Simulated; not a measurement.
BaHfO$_{3}$:
```cif
data_BaHfO3
_chemical_formula_sum 'Ba1 Hf1 O3'
_space_group_name_H-M_alt 'P 1'
_space_group_IT_number 1
_cell_length_a 4.17483
_cell_length_b 4.17483
_cell_length_c 4.17483
_cell_angle_alpha 90.000
_cell_angle_beta 90.000
_cell_angle_gamma 90.000
loop_
_space_group_symop_operation_xyz
  'x, y, z'
loop_
_atom_site_label
_atom_site_type_symbol
_atom_site_fract_x
_atom_site_fract_y
_atom_site_fract_z
_atom_site_occupancy
Ba1 Ba 0.00000 0.00000 0.00000 1
Hf1 Hf 0.50000 0.50000 0.50000 1
O1 O 0.00000 0.50000 0.50000 1
O2 O 0.50000 0.50000 0.00000 1
O3 O 0.50000 0.00000 0.50000 1
```

Relaxed with plane-wave PAW HSE06. Indices refer to the conventional cell of Pm-3m, a = b = c = 4.1748 Å, α = β = γ = 90.00°.

**Question.** Simulate the powder diffraction pattern (Cu Kα, λ = 1.54184 Å; lines above 1 %) up to 2θ = 90°.

**Answer.** Simulated powder pattern, Cu Kα, λ = 1.54184 Å (kinematic, ideal powder, no thermal factors, no anomalous dispersion; the 30 strongest lines at most, above 1 %, up to 2θ = 90°):

| 2θ (°) | d (Å) | I/Imax (%) | hkl |
|---|---|---|---|
| 21.28 | 4.175 | 5.5 | (100) |
| 30.28 | 2.952 | 100 | (110) |
| 43.35 | 2.087 | 28 | (200) |
| 48.78 | 1.867 | 2.7 | (210) |
| 53.79 | 1.704 | 42 | (211) |
| 62.97 | 1.476 | 18 | (220) |
| 67.28 | 1.392 | 1.3 | (221)+(300) |
| 71.46 | 1.320 | 18 | (310) |
| 79.54 | 1.205 | 6.1 | (222) |
| 87.41 | 1.116 | 23 | (321) |

The cell was relaxed with HSE06 under the symmetry of its start. The run is not spin-polarised. Spin–orbit coupling is left out wherever it is not named.

Potentials: the later of the program's two PAW sets.
